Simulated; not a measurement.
SrHfO3:
```
CELL_PARAMETERS angstrom
     -2.85714     2.85714     4.13561
      2.85714    -2.85714     4.13561
      2.85714     2.85714    -4.13561
ATOMIC_POSITIONS crystal
  Sr 0.25000 0.75000 0.50000
  Sr 0.75000 0.25000 0.50000
  Hf 0.50000 0.50000 0.00000
  Hf 0.00000 0.00000 0.00000
  O  0.69257 0.19257 0.88514
  O  0.30743 0.80743 0.11486
  O  0.19257 0.30743 0.50000
  O  0.80743 0.69257 0.50000
  O  0.75000 0.75000 0.00000
  O  0.25000 0.25000 0.00000
```

x, y and z are the axes in which the lattice vectors are written.

Problem. Give the high-frequency dielectric tensor and the Born effective charge tensors of the independent atoms from DFPT, PBEsol (plane waves, PAW).

Solution. 
ε∞:
```
4.44  0.00  0.00
0.00  4.44  0.00
0.00  0.00  4.58
```
Z* of atom 1 (Sr), rows: field, columns: displacement, in e:
```
2.42  0.00  0.00
0.00  2.42  0.00
0.00  0.00  2.74
```
Z* of atom 3 (Hf), rows: field, columns: displacement, in e:
```
 5.67   0.40   0.00
-0.40   5.67   0.00
 0.00   0.00   5.75
```
Z* of atom 5 (O), rows: field, columns: displacement, in e:
```
-3.14   1.29   0.00
 1.29  -3.14   0.00
 0.00   0.00  -1.96
```
Z* of atom 9 (O), rows: field, columns: displacement, in e:
```
-1.81   0.00   0.00
 0.00  -1.81   0.00
 0.00   0.00  -4.58
```

Space group I4/mcm. The first step of the workflow began from a Materials Project structure, measured or hypothetical; the Crystallography Open Database copy checked does not list it. COD files the formula under space group No. 62, 63, 221. Its standing as an ambient phase is unchecked. Symmetry was held in the PBEsol relaxation; its stability against distortions is not shown here. The run is not spin-polarised. Spin–orbit coupling is left out wherever it is not named.

Potentials: the later of the program's two PAW sets.
